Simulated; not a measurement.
Ga3Cu3SiSe8 — electrostatic potentials at the Se nuclei

Cell: a Materials Project structure (computed, not necessarily an observed phase).

Space group P-4 (No. 81); a = 5.6790, c = 10.7700 Å.

| site | Wyckoff | site symmetry | x | y | z |
| --- | --- | --- | --- | --- | --- |
| Ga1 | 2g | 2.. | 0.5000 | 0.0000 | 0.2589 |
| Ga3 | 1c | -4.. | 0.5000 | 0.5000 | 0.0000 |
| Si | 1b | -4.. | 0.0000 | 0.0000 | 0.5000 |
| Cu5 | 2g | 2.. | 0.0000 | 0.5000 | 0.2572 |
| Cu7 | 1a | -4.. | 0.0000 | 0.0000 | 0.0000 |
| Se8 | 4h | 1 | 0.7550 | 0.2497 | 0.3894 |
| Se9 | 4h | 1 | 0.2509 | 0.7538 | 0.8710 |

One atom of each set is listed.

Method: Kohn–Sham DFT, r2SCAN, plane waves and PAW, scalar-relativistic, 500 eV cutoff, Γ-centred 5×5×3 k-points, Fermi–Dirac smearing 0.02 eV.

The potential at a nucleus is that of all electrons and the other nuclei. A higher potential binds the core electrons more strongly, so differences between sites of one element are the initial-state part of core-level shifts.

Question: Rank the Se sites by the potential at the nucleus, lowest first, and give each against the lowest.
A. Se8: 1 Si at 2.32 Å, 1 Cu at 2.45 Å, 1 Ga at 2.47 Å
B. Se9: 2 Cu at 2.42–2.43 Å, 2 Ga at 2.45–2.46 Å

Answer: A (0.00 V), B (0.17 V).

Timing: a run of the calculation behind this (15 atoms in its input) needed 2.8 min on one thread of Intel Xeon Platinum 8488C (Sapphire Rapids). Launch command: `dft run input.yaml --threads 1 --pin off --max-ram 2560MiB --backend cpu --events-out ev --progress --plain --runs-dir out`. The host was shared with other jobs. The program was a development build.
